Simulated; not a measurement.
Task: Free-standing sheets of CaF2, 1T MX2-type layer and Ge3H, diamond (111) sheet of 3 bilayers layer are relaxed with r²SCAN+D4 in a plane-wave PAW code, and their levels computed with HSE06. Aligned at the vacuum level, what band offsets and what type of junction result?

Result: CaF2: VBM -10.36, CBM -1.26 eV; Ge3H: VBM -4.73, CBM -3.53 eV. Valence offset 5.63 eV (Ge3H higher), conduction offset 2.27 eV (Ge3H lower): type I (straddling).

Mismatch of the primitive lattice constants: 3.577 against 3.998 Å, 10.5 %.

Natural alignment of Kohn–Sham levels: no interface dipole, strain or quasiparticle shift.

All cells were relaxed under the symmetry of their starts (and spin orders); stability against distortions was not tested throughout. Spin–orbit coupling is left out wherever it is not named. Constructed layers (a layer type filled with these elements): CaF2, 1T MX2-type layer; Ge3H, diamond (111) sheet of 3 bilayers layer.

Potentials: the later of the program's two PAW sets.

Edges and masses are those of Kohn–Sham bands, whose gap is no quasiparticle gap.
